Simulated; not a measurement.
# Computed properties of VN

VN:
```
CELL_PARAMETERS angstrom
     -1.34224     1.34224     4.76783
      1.34224    -1.34224     4.76783
      1.34224     1.34224    -4.76783
ATOMIC_POSITIONS crystal
  V  0.74917 0.74917 0.00000
  V  0.49917 0.99917 0.50000
  N  0.16683 0.16683 0.00000
  N  0.91683 0.41683 0.50000
```

Space group I4_1md (No. 109); conventional cell a = b = 2.6845 Å, c = 9.5357 Å, α = β = γ = 90.00°.

Method: PBE (plane waves, PAW). Structure relaxed to zero pressure with the same functional. Other levels are named where they apply.

### Cell and energy

Volume per atom: 8.59 Å³
Density: 6.28 g/cm³
Formation energy from the elements (no fitted shifts): -1.13 eV/atom

### Electronic structure

- Electronic character = no gap, with almost no states at the Fermi level (zero-gap or semimetallic)
- Density of states at the Fermi level = 0.01 states/eV per atom (mean over ±0.08 eV)

### Magnetism

- Magnetic order = non-magnetic (starting moments vanished)

### Mechanics

- Bulk modulus (Birch–Murnaghan fit) = 331 GPa
- Pressure derivative B′ = 4.4

The cell is a constructed one: a structure type filled with these elements; neither database checked (COD, Materials Project) lists it. It is not the phase usual at ambient conditions (space group No. 225). The PBE relaxation kept the symmetry of its start; whether a distortion lowers the energy is not shown. The workflow began spin-polarised and lost its moments. The references are the lowest solids computed at this level, not always the standard phases (solids in place of the gases).

Potentials: the later of the program's two PAW sets.
